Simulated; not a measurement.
**How far is this Mo₂C from the hull?**

Method: DFT PBE, scalar-relativistic, plane waves, PAW. All cells share a 420 eV cutoff and Γ-centred k meshes spaced at most about 0.3 Å⁻¹ (about 0.25 or finer for metals, 2π included). No spin polarisation.

Energies over the elements count from the elements' standard structures at the same level, with no fitted energy shifts.

All energies are static (0 K, no zero-point motion). The reference form of C is held partly by dispersion forces, which this level lacks.

The competitors are the elements and 2 reference phases of this chemical system (from databases or known types: Mo2C, MoC), relaxed at the same level; other known phases may be missing.

The candidate was reached from: a relaxed cell, shaken at random and relaxed again.

```cif
data_structure
_symmetry_space_group_name_H-M 'P 1'
_symmetry_Int_Tables_number 1
_cell_length_a 5.1303
_cell_length_b 5.1303
_cell_length_c 5.1303
_cell_angle_alpha 33.893
_cell_angle_beta 33.893
_cell_angle_gamma 33.893
_cell_volume 37.42
loop_
_atom_site_label
_atom_site_type_symbol
_atom_site_fract_x
_atom_site_fract_y
_atom_site_fract_z
_atom_site_occupancy
Mo1 Mo 0.75138 0.75138 0.75138 1
Mo2 Mo 0.24862 0.24862 0.24862 1
C1 C 0.00000 0.00000 0.00000 1
```

Task: Where does it stand against these competitors?

Result: Not the lowest form: another structure of the same formula lies lower. Its formation energy is -0.071 eV/atom. The lowest competing phase at this composition is this:

| phase | space group | source | share of atoms | ΔE_f (eV/atom) |
| --- | --- | --- | --- | --- |
| Mo2C | Pbcn (No. 60) | Materials Project | 1.0000 | -0.140 |

The candidate lies 69 meV/atom above this phase. The candidate matches no cell in the subsets of the Crystallography Open Database and the Materials Project at hand. It is metastable at best. Checks: no imaginary mode at Γ (other wave vectors untested). It has the anti-cadmium chloride type.
